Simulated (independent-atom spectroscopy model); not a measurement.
## X-ray reflectivity of Zr / SrTiO₃ / TaN / WS₂ / GaAs

Model calculation of the specular X-ray reflectivity by Parratt recursion with Névot-Croce roughness and Henke factors; no beam divergence or background; θ is the grazing angle of incidence, not 2θ. Photon energy 8047.8 eV; layers from the top.

```
 layer  density (g/cm³)  thickness (nm)  roughness of its top (nm)
    Zr              6.2            55.1                       0.28
SrTiO₃             4.54            1.64                       0.21
   TaN            13.04            30.4                       0.54
   WS₂              6.9            7.93                       0.29
  GaAs             5.32       substrate                       0.78
```

| θ (°) | log₁₀ R |
| --- | --- |
| 0.06 | -0.01 |
| 0.07 | -0.01 |
| 0.08 | -0.01 |
| 0.09 | -0.01 |
| 0.1 | -0.02 |
| 0.11 | -0.02 |
| 0.12 | -0.02 |
| 0.13 | -0.02 |
| 0.14 | -0.02 |
| 0.15 | -0.02 |
| 0.16 | -0.03 |
| 0.17 | -0.03 |
| 0.18 | -0.03 |
| 0.19 | -0.03 |
| 0.2 | -0.04 |
| 0.21 | -0.04 |
| 0.22 | -0.04 |
| 0.23 | -0.05 |
| 0.24 | -0.05 |
| 0.25 | -0.05 |
| 0.26 | -0.06 |
| 0.27 | -0.07 |
| 0.28 | -0.07 |
| 0.29 | -0.08 |
| 0.3 | -0.10 |
| 0.31 | -0.11 |
| 0.32 | -0.14 |
| 0.33 | -0.20 |
| 0.34 | -0.34 |
| 0.35 | -0.45 |
| 0.36 | -0.70 |
| 0.37 | -0.83 |
| 0.38 | -0.58 |
| 0.39 | -0.90 |
| 0.4 | -1.88 |
| 0.41 | -0.73 |
| 0.42 | -0.64 |
| 0.43 | -1.02 |
| 0.44 | -2.18 |
| 0.45 | -0.92 |

The reflectivity stays below one half from 0.34° on. Away from its ends the grid shows 3 minima deeper than 0.02 in log₁₀ R, and log₁₀ R is -0.9 at 0.45°.
